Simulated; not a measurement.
Data:

CsGdS2:
```
CsGdS2
1.0
    2.06707     1.19343     8.06777
   -2.06707     1.19343     8.06777
    0.00000    -2.38685     8.06777
Cs Gd S
1 1 2
Direct
  0.00000   0.00000   0.00000
  0.50000   0.50000   0.50000
  0.77237   0.77237   0.77237
  0.22763   0.22763   0.22763
```
The run is spin-polarised.

This is the r²SCAN-relaxed structure.

All from DFT-r²SCAN with PAW potentials, unless another level is named. Predict the Bader charges.

Cs +0.79, Gd +1.95, S -1.37 e.

Space group R-3m. The workflow started from a Materials Project entry (that database holds measured and hypothetical structures alike); the Crystallography Open Database files this formula in space group No. 166, but the cells were not matched. Its standing as an ambient phase is unchecked. The cell was relaxed with r²SCAN under the symmetry of its start; its stability against distortions is not shown here. The final state is ferromagnetic, chosen from 4 collinear starts compared on coarse meshes (near-ties went to the first). It is not the lowest state found: two antiferromagnetic orders came out very slightly lower in energy. Caveat: open 4f shells can settle in a state that is not the lowest. Other orbital occupations within this spin state were not tried. No Hubbard U is applied. Scalar-relativistic: spin–orbit coupling is off unless named, which matters more the heavier the elements.

Potentials: the later of the program's two PAW sets.
